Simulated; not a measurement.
Theory: DFT PBE, scalar-relativistic, plane waves, PAW. Cutoff 420 eV, Γ-centred meshes of about 0.25 Å⁻¹ or finer for metals and 0.3 Å⁻¹ for insulators (2π included), Gaussian smearing. No spin polarisation.

A search for Ge2Sb2O relaxed 30 candidates briefly (structure types from databases with the species swapped, cells proposed by chemical analogy and random cells on Wyckoff sites, of up to 10 atoms) and refined the best few, then tested the leader with random kicks.

The zero of energy is the elements' standard structures at the same level (O₂ as a molecule); no fitted shifts are applied.

**Question.** Which structure came out lowest?

**Answer.** Space group P1 (No. 1), triclinic, a = 4.187 Å, b = 4.191 Å, c = 18.527 Å, α = 90.0°, β = 90.0°, γ = 60.0°. Ge on its first site has 1 O at 1.80 Å and 3 Sb at 2.69–2.70 Å; Ge on its second site has 1 O at 1.80 Å and 3 Sb at 2.69–2.71 Å; Ge on its third site is surrounded by 1 O at 1.80 Å and 3 Sb at 2.69–2.70 Å; around Sb on its first site lie 3 Ge at 2.69–2.70 Å; O on its first site has 2 Ge at 1.80 Å; 5 more sites not described. It came from a cell proposed by chemical analogy (P-3m1), after a further fall when its atoms were moved at random. Its energy over the elements is −0.294 eV/atom, and it has a gap of 0.30 eV on the mesh. Its phonons weren't computed. With its atoms moved at random it came back.

```cif
data_structure
_symmetry_space_group_name_H-M 'P 1'
_symmetry_Int_Tables_number 1
_cell_length_a 4.1871
_cell_length_b 4.1913
_cell_length_c 18.5272
_cell_angle_alpha 89.958
_cell_angle_beta 89.980
_cell_angle_gamma 60.049
_cell_volume 281.72
loop_
_atom_site_label
_atom_site_type_symbol
_atom_site_fract_x
_atom_site_fract_y
_atom_site_fract_z
_atom_site_occupancy
Ge1 Ge 0.98641 0.99758 0.09484 1
Ge2 Ge 0.98113 0.00237 0.59506 1
Ge3 Ge 0.98518 0.99868 0.40517 1
Ge4 Ge 0.98495 0.99494 0.90494 1
Sb1 Sb 0.64978 0.66585 0.34054 1
Sb2 Sb 0.65042 0.66049 0.84027 1
Sb3 Sb 0.31839 0.33006 0.15946 1
Sb4 Sb 0.31214 0.33646 0.65973 1
O1 O 0.04737 0.03886 0.99983 1
O2 O 0.08423 0.97472 0.50016 1
```

It is the lowest that this search found, not a proven ground state; larger cells weren't tried, and a mixture of other phases may lie lower. No dispersion correction is applied, so the spacing and binding between layers, chains or molecules are poorly described. These runs have no spin–orbit coupling, which can matter for Sb. Kohn–Sham gaps at this level usually fall short of measured ones. The missing spin–orbit coupling can work the other way here. Small gaps are read on the mesh alone, and bands can cross between its points. The runs of the search kept here took about 160 CPU minutes on Intel(R) Xeon(R) 6975P-C (Granite Rapids), a shared host. Some types were kept out of the candidates beforehand, so the set may lack a known form.
